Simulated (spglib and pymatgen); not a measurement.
# BaF$_{2}$ structure problem

```
CELL_PARAMETERS angstrom
      6.71353     0.00000     0.00000
      0.00000     4.05261     0.00000
      0.00000     0.00000     7.97851
ATOMIC_POSITIONS crystal
  Ba 0.24916 0.75000 0.11679
  Ba 0.75084 0.25000 0.88321
  Ba 0.25084 0.25000 0.61679
  Ba 0.74916 0.75000 0.38321
  F  0.03041 0.25000 0.32959
  F  0.96959 0.75000 0.67041
  F  0.46959 0.75000 0.82959
  F  0.53041 0.25000 0.17041
  F  0.64232 0.25000 0.56931
  F  0.35768 0.75000 0.43069
  F  0.85768 0.75000 0.06931
  F  0.14232 0.25000 0.93069
```

Problem. Give the reciprocal lattice vectors (with 2π) and the volume of the Brillouin zone.

Solution. rows in 1/Å:
```
0.9359  0.0000  0.0000
0.0000  1.5504  0.0000
0.0000  0.0000  0.7875
```

Zone volume 1.143 Å⁻³.

Problem. How many irreducible k-points remain of a Γ-centred 7×11×6 mesh, with time reversal?

Solution. 96 of 462.

Structure: Materials Project mp-555585, relaxed with DFT. Analysis: spglib and pymatgen, 0.01 Å.
